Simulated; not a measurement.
An elastic tensor (GPa, Voigt order, standard axes) from the unnamed program at the PBEsol level (PAW):

```
 293   103   141   0.0   0.0   0.0
 103   293   141   0.0   0.0   0.0
 141   141   316   0.0   0.0   0.0
 0.0   0.0   0.0  94.8   0.0   0.0
 0.0   0.0   0.0   0.0  94.8   0.0
 0.0   0.0   0.0   0.0   0.0  95.0
```

Q: Pick the material that matches.
A. InP, P6_3mc (In on 2b, P on 2b, In on 2a, P on 2a)
B. InMo2C, P6_3/mmc (In on 2d, Mo on 4f, C on 2a)
C. WC, P-6m2 (W on 1a, C on 1f)
D. Ge, P6_3/mmc (Ge on 4e, Ge on 4f)

A: B, InMo2C, P6_3/mmc (In on 2d, Mo on 4f, C on 2a)

The start of the workflow was typed in or built on a structure type; neither database checked (COD, Materials Project) lists it. Whether it is the stable phase at ambient conditions was not checked. The PBEsol relaxation kept the symmetry of its start; its stability against distortions is not shown here. No spin polarisation was allowed. As this level gives no gap, shear constants depend on the k-mesh and smearing (Fermi–Dirac, 0.1 eV here).

Potentials: the earlier of the program's two PAW sets. The files were generated under PBE; for other functionals the program regenerates the frozen cores, and for LDA and PBEsol the local potential too.
